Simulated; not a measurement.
C (diamond, Fd-3m) at seven volumes, the unnamed program at the r²SCAN level (PAW), scaled uniformly. One row is withheld.

| V (Å³/atom) | P (GPa) | gap on the k-mesh (eV) |
|---|---|---|
| 5.133 | ? | ? |
| 5.303 | 31.16 | 4.52 |
| 5.472 | 14.49 | 4.45 |
| 5.641 | 0.00 | 4.38 |
| 5.810 | -12.59 | 4.31 |
| 5.980 | -23.54 | 4.24 |
| 6.149 | -33.05 | 4.18 |

**Question.** Fit the shown pressures and predict the withheld one.

**Answer.** P = (3/2)B₀(x^(7/2) − x^(5/2))[1 + (3/4)(B′ − 4)(x − 1)] with x = (V₀/V)^(2/3). Least squares on the six rows gives V₀ = 5.641 Å³/atom, B₀ = 450 GPa, B′ = 3.71. At V = 5.133, x = 1.0649 and P = 50.57 GPa. The run itself gave 50.36 GPa.

**Question.** Do the same for the gap.

**Answer.** A parabola in y = ln(V/V₀) gives E_g = 4.38 + (-2.3)y + (0)y² eV; at y = -0.0944 that is 4.60 eV. The run gave 4.60 eV.

The cell was relaxed with r²SCAN under the symmetry of its start.

Potentials: the earlier of the program's two PAW sets. The files were generated under PBE; for other functionals the program regenerates the frozen cores, and for LDA and PBEsol the local potential too.
